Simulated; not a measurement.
CrCuO$_{2}$ (delafossite type, space group R-3m)

```xyz
4
Lattice="1.4821 0.8557 5.6402 -1.4821 0.8557 5.6402 0.0000 -1.7114 5.6402" Properties=species:S:1:pos:R:3 pbc="T T T"
Cu     0.0000     0.0000     0.0000
Cr     0.0000     0.0000     8.4603
O      0.0000     0.0000     1.8295
O      0.0000     0.0000    15.0912
```

In this cell atom 3 (O, nearest neighbour Cu at 1.829 Å; its periodic images, 3.0 Å or more away, move with it) is moved by s along Cartesian z, unit vector (0.000, 0.000, 1.000); all other atoms and the cell stay fixed.

Computed with PBEsol (plane waves to 420 eV, PAW, scalar-relativistic). k mesh 10×10×10 (Γ-centred), Fermi-Dirac smearing 0.05 eV. E stands for the smeared free energy. Left out: 2 of 11 points, with atoms too close for the PAW data. The magnetic moment jumps within the scan, so the points may not all belong to one state, and nothing is fitted. As the smearing reaches across the gap at some points, energies and forces of such displacements shift with the k mesh and the smearing. CrCuO2 is run spin-polarised and with no Hubbard U. CrCuO2 was relaxed with its symmetry unable to fall. Relaxed CrCuO2 ends ferromagnetic. The PAW data are the program's earlier set. Other magnetic orders were not checked, so this need not be the ground state. The zero of ΔE is the undisplaced structure.

The scan covers s from -0.330 to 0.550 Å in 9 points.

Problem. What force acts on the atom along the line at s = -0.330 Å?

Solution. 13.8 eV/Å.

Problem. What is the energy change at s = 0.550 Å?

Solution. 2430 meV/cell.

(For displaced atoms, the force is minus the slope of the energy, and its curvature is a force constant, which sets phonon frequencies.)
